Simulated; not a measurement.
Input file for the unnamed code:

Unnamed-code input:
```yaml
crystal:
  lattice:
    - [0.0, 2.7407380123, 2.7407380123]
    - [2.7407380123, 0.0, 2.7407380123]
    - [2.7407380123, 2.7407380123, 0.0]
  atoms:
    - { symbol: Cd, position: [0.0, 0.0, 0.0] }
    - { symbol: F, position: [0.25, 0.25, 0.25] }
    - { symbol: F, position: [0.75, 0.75, 0.75] }
kpoints:
  mp_grid: { grid: [9, 9, 9] }
  band_path:
    path:
      - [[0.0, 0.0, 0.0], [0.5, 0.0, 0.5], [0.625, 0.25, 0.625]]  # Γ-X-U
      - [[0.375, 0.375, 0.75], [0.0, 0.0, 0.0], [0.5, 0.5, 0.5], [0.5, 0.25, 0.75], [0.5, 0.0, 0.5]]  # K-Γ-L-W-X
      - [VBM, CBM]
    npoints: 18
basis: { xc_grid: 2 }
hamiltonian:
  xc: pbe
  pseudopotentials: { kind: paw }
scf:
  n_extra_bands: 8
  convergence: { dr2_threshold: 0.0000000001 }
  occupations: { method: fixed }
checkpoint: { write: static.run }
output:
  forces: true
  stress: true
  eigenvalues: true
  cutoff_correction: 700 eV
  dos:
    e_range: [-15.0, 12.0]
    de: 0.05
    nscf_kmesh: { grid: [13, 13, 13] }
    projected: { site_lists: { cell: [Cd, F] } }
```

Output (shortened):

```
Pseudopotentials: kind: paw
Pseudopotential: Cd, paw, valence charge 20
Pseudopotential: F, paw, valence charge 7
Functional definition: PBE
Crystal: 3 atoms, lattice volume = 41.175 Å³
Basis set: ecut = 420 eV, 821 PW (Γ), exchange–correlation on 54×54×54 points (8 copies of the dense FFT grid, shifted against one another)
Bands: 25, of which v1, the nominal top of the filled ones, is band 17 counted from 1 (16 counted from 0)
Symmetry: 48 space group operations
Space group: Fm-3m (ITA 225), of the structure as read, at distance tolerance 3.5e-5 Å
k-points: 35 of 729
Initial wavefunctions: pseudopotential atomic-orbital guess
Eigensolver: davidson
Functional: x = pbe(κ = 0.804, μ = 0.2195149727645171), c = pbe(β = 0.06672455060314922)
SCF iter   1: F=—  HF=-9872.168165 eV  |F-HF|=—  |Δ(HF+E_count)|=         —  Δρ=4.70e-4  dr2=1.61e-5  ethr=1.77e-3  ⟨swp⟩=4.1  Hψ=3056  notcnv=0  defer=178
all-band conjugate gradients solve this SCF's bands
preconditioner: auto → none
SCF iter   2: F=—  HF=-9872.169089 eV  |F-HF|=—  |Δ(HF+E_count)|=   9.24e-4  Δρ=2.52e-4  dr2=6.23e-6  ethr=4.75e-8  ⟨swp⟩=3.0  Hψ=2109  notcnv=0  defer=208
SCF iter   3: F=—  HF=-9872.169171 eV  |F-HF|=—  |Δ(HF+E_count)|=   8.19e-5  Δρ=1.46e-4  dr2=3.02e-6  ethr=1.83e-8  ⟨swp⟩=2.0  Hψ=1214  notcnv=0  defer=143
SCF iter   4: F=—  HF=-9872.169183 eV  |F-HF|=—  |Δ(HF+E_count)|=   1.19e-5  Δρ=3.72e-5  dr2=1.36e-7  ethr=8.89e-9  ⟨swp⟩=2.1  Hψ=1172  notcnv=0  defer=126
SCF iter   5: F=—  HF=-9872.169185 eV  |F-HF|=—  |Δ(HF+E_count)|=   1.98e-6  Δρ=8.33e-6  dr2=2.26e-8  ethr=4.00e-10  ⟨swp⟩=2.0  Hψ=1214  notcnv=0  defer=128
SCF iter   6: F=—  HF=-9872.169185 eV  |F-HF|=—  |Δ(HF+E_count)|=   2.11e-9  Δρ=2.04e-6  dr2=5.27e-10  ethr=6.65e-11  ⟨swp⟩=2.0  Hψ=1076  notcnv=0  defer=129
SCF iter   7: F=-9872.169185 eV  HF=-9872.169185 eV  |F-HF|=7.28e-12  |Δ(HF+E_count)|=   1.38e-9  Δρ=3.63e-7  dr2=3.97e-11  ethr=1.00e-12  ⟨swp⟩=9.2  Hψ=4444  notcnv=0
SCF 1 converged in 7 iterations: F = -9872.169185 eV  dr2 = 3.97e-11
NSCF: frozen V_eff on 16 k-points
NSCF: frozen V_eff on 16 k-points
NSCF: frozen V_eff on 16 k-points
NSCF: frozen V_eff on 6 k-points
NSCF: frozen V_eff on 2 k-points
NSCF: frozen V_eff on 5 k-points
NSCF: frozen V_eff on 5 k-points
NSCF: frozen V_eff on 5 k-points
NSCF: frozen V_eff on 5 k-points
NSCF: frozen V_eff on 129 k-points
NSCF: frozen V_eff on 84 k-points
SCF converged after 7 iterations
Free energy (F): -9872.169185 eV
Harris-Foulkes:  -9872.169185 eV  (|F-HF|=7.28e-12)
Internal energy: -9872.169185 eV  (E = F + TS)
E sigma→0 (E₀):  -9872.169185 eV
Estimated correction to a cutoff of 700 eV: -0.014870 eV
Fermi energy:    5.654844 eV
--- Per-component energies (eV) ---
  E_band       = -505.391383
  E_kinetic    = 917.061342
  E_local      = -4338.510214  (includes V_loc(G=0)·N_el)
  E_nonlocal   = 183.928655
  E_hartree    = 1916.947719
  E_xc         = -334.807621
  E_vxc        = -424.101587  (∫ρ·V_xc dr)
  E_paw        = -4487.633437  (= ΣΔE_a)
  E_vpaw       = -677.669053  (= ΣTr[D̂ρ^β])
  E_aug_tail   = 0.004080  (compensation charges beyond the density's cutoff)
  E_ewald      = -3729.159710
  E_smearing   =  0.000000  (= −TS)
  E_closure    =  0.000000  (closes the sum)
  Σ components = -9872.169185   (vs F -9872.169185, Δ=0.00e0)
  [band-id]    e_kinetic+e_local+e_nonlocal+2·e_hartree+e_vxc+e_vpaw+e_augmentation_tail = -505.391339   (vs E_band -505.391383, Δ=4.42e-5)
--- Forces (eV/Å), atoms counted from 1 ---
  atom   1  Cd     0.00000000     0.00000000     0.00000000
  atom   2  F      0.00000000     0.00000000     0.00000000
  atom   3  F      0.00000000     0.00000000     0.00000000
  max |Σ_I F_I| component: 1.04e-17 eV/Å
--- Stress (GPa, compression-positive) ---
        0.001267       0.000000       0.000000
        0.000000       0.001267       0.000000
        0.000000       0.000000       0.001267
  P = ⅓ Tr σ = 0.0013 GPa (0.013 kbar)
  The stress holds the Pulay correction. Without it, at fixed plane waves, as pw.x and ABINIT print it: P = -0.6327 GPa
  The stress includes an estimate of the error left by incomplete SCF convergence (largest component 0.0001 GPa).
--- Band table (eV; the first three rows and the last of 35) ---
  k-point 0: bands = ["-92.8172", "-53.9196", "-53.9196", "-53.9196", "-14.8438", "-13.8805", "0.2076", "0.2076", "0.2076", "1.2007", "1.2007", "4.8300", "4.8300", "4.8300", "5.1246", "5.1246", "5.1246", "8.5983", "18.1319", "18.1319", "18.1319", "22.8695", "25.2183", "25.2183", "28.4135"]
  k-point 1: bands = ["-92.8172", "-53.9198", "-53.9196", "-53.9196", "-14.8093", "-13.9105", "0.2485", "0.2485", "0.3218", "1.1898", "1.1898", "4.4370", "4.7355", "4.7355", "5.0814", "5.1508", "5.1508", "9.0479", "17.5507", "18.2982", "18.2982", "23.6754", "24.8649", "24.8649", "28.3534"]
  k-point 2: bands = ["-92.8172", "-53.9203", "-53.9197", "-53.9197", "-14.7135", "-13.9940", "0.3475", "0.3475", "0.6334", "1.1768", "1.1768", "3.8176", "4.5094", "4.5094", "4.7214", "5.1948", "5.1948", "10.0982", "16.5180", "18.7403", "18.7403", "24.2519", "24.2519", "24.6581", "27.4310"]
  k-point 34: bands = ["-92.8172", "-53.9209", "-53.9207", "-53.9202", "-14.3517", "-14.2917", "0.7148", "0.9550", "1.0208", "1.1696", "1.2096", "2.3982", "3.2581", "4.0437", "4.4702", "5.1900", "5.6548", "13.2493", "16.2718", "17.4196", "17.6125", "21.3383", "24.5415", "26.2961", "26.6203"]
  band table: 25 of 25 bands, residual norms ≤ 1.0e-3 eV
```

Cost: very roughly 13 core-seconds on shared cores.

The PBE relaxation kept the symmetry of its start; phonons on a q-mesh show no instability. Scalar-relativistic: spin–orbit coupling is off unless named, which matters more the heavier the elements.

Potentials: the later of the program's two PAW sets.

The unnamed code is a plane-wave DFT program.
